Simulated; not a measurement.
A short materials screen. The current through a thin insulator falls as exp(−2kd), with k the slowest decay constant of states in the gap.

MgO serves as the reference. The Fermi level is put at mid-gap. Of the planes computed for each crystal, the one with the slowest decay is listed. Wanted: the thickness for 4 decades of attenuation, and how many decades a 2.0 nm film gains over the reference.

Levels of theory: plane, in the cell as filed, gap, decay constant k, slowest state: r²SCAN, complex band structure, on cells taken as filed or relaxed beforehand.

Spin–orbit coupling is left out unless named; it moves the gap of SnO2 by under 0.05 eV.

```tsv
crystal	plane, in the cell as filed	gap on the mesh (eV)	k at mid-gap (1/Å)	planes computed	slowest state
MgF2 (rutile)	(111)	8.08	0.563	1	at Γ
ZnF2 (rutile)	(111)	4.27	0.429	1	at Γ
SnO2 (rutile)	(001)	1.72	0.182	4	at Γ
MgO (rock salt), reference	(111)	5.76	0.362	3	at Γ
```

The figures follow from the printed values by these rules: decades per nm = 2k × 10 Å/ln 10 = 8.686 k; thickness = 4/(decades per nm); extra decades of a 2.0 nm film = 2.0 × (row − reference).

Task: Work out decades per nm, thickness and decades beyond the reference for ZnF2.

Result: 
decades per nm: 8.686 × 0.429 = 3.726; thickness: 4/3.726 = 1.07 nm; decades beyond the reference: 2.0 × (3.726 − 3.144) = 1.2.

Task: Put the candidates in order of decades per nm, highest first.

Result: The same steps for every row:

| crystal | decades per nm | thickness (nm) | decades beyond the reference |
|---|---|---|---|
| MgF2 (rutile) | 4.890 | 0.82 | 3.5 |
| ZnF2 (rutile) | 3.726 | 1.07 | 1.2 |
| SnO2 (rutile) | 1.581 | 2.53 | −3.1 |
| MgO (rock salt), reference | 3.144 | 1.27 | 0.0 |

By decades per nm (highest first): MgF2 (4.890 ± 0.29), ZnF2 (3.726 ± 0.22), MgO (3.144 ± 0.19), SnO2 (1.581 ± 0.095). The ± follows from allowances picked for this note (decay constant k 6 %), carried to first order and added in quadrature; ≈ joins neighbours closer than their two ± added in quadrature. 2 of the 3 others clearly beat the reference on this figure.

The gaps are the functional's own, as a rule smaller than measured ones, and k shrinks with them; planes not computed could decay more slowly; interface matching and symmetry filtering by the electrodes are not included. Where several phases of a formula are at hand, those over 0.1 eV/atom above the lowest were not drawn (by r²SCAN where it compared them, else by the largest value; a layered or molecular lowest phase counts only with a dispersion term); other phases could lie lower still. Crystals of Pb, Bi, Tl or Hg, those whose gap spin–orbit coupling moves by over 0.3 eV, and those of Te, I or Sb with no such test at hand were not drawn. Rows are perfect crystals in the structures named, stable or not; films, defects and interfaces will differ. The rows are a sample and no shortlist: familiar crystals first, some related and some not, whatever their agreement with measurement; tables with many equal figures were not kept. Limits of the draw: gap over 1 eV, no layered crystals, primitive or conventional cells alone; no unfamiliar magnets, and cubic perovskites only if shown or known to be stable. As a rule kept out of such tables: 4f compounds, open-shell compounds run without a Hubbard term, cells found unstable in the tests at hand, cells close to a higher symmetry, and runs set to a pressure or over 12 % in volume from the crystal's fullest run.
